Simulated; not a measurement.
NaI (rock salt), relaxed with PBE (plane waves, PAW): a = 6.5292 Å, b = 6.5292 Å, c = 6.5292 Å, α = 90.00°, β = 90.00°, γ = 90.00°.

| Item | Result |
|---|---|
| gap (eV) | 3.58 |
| ΔH_f (eV/atom) | -1.28 |

### Question
The same phase is relaxed and computed with r²SCAN in the same code. What are the cell and these values now?

### Answer
a = b = c = 6.460 Å, α = β = γ = 90.00°.

- gap (eV) = 4.45
- ΔH_f (eV/atom) = -1.48

All cells were relaxed under the symmetry of their starts (and spin orders); stability against distortions was not tested throughout. Scalar-relativistic: spin–orbit coupling is off unless named, which matters more the heavier the elements.

Potentials: the later of the program's two PAW sets.

The program is a plane-wave DFT code.

Formation energies count from the lowest solids of the elements computed at the same level, not from gases.
